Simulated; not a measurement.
Q: TaSi2 in space group P6_222 (No. 180; Ta on 3d, Si on 6j) is relaxed with DFT-r²SCAN with PAW potentials. What lattice parameters of the conventional cell result?

A: a = 4.780 Å, c = 6.554 Å.

Q: Give the free coordinates with the occupied sites.

A: In one choice of origin and axes:

```
atom  site  symmetry       x       y       z
----  ----  --------  ------  ------  ------
Ta      3d       222  0.5000  0.0000  0.5000
Si      6j       ..2  0.3164  0.1582  0.1667
```

Q: Is it a metal or does it have a gap at this level?

A: No gap at this level.

Symmetry was held in the r²SCAN relaxation. No spin polarisation was allowed. Spin–orbit coupling is left out wherever it is not named.

Potentials: the later of the program's two PAW sets.
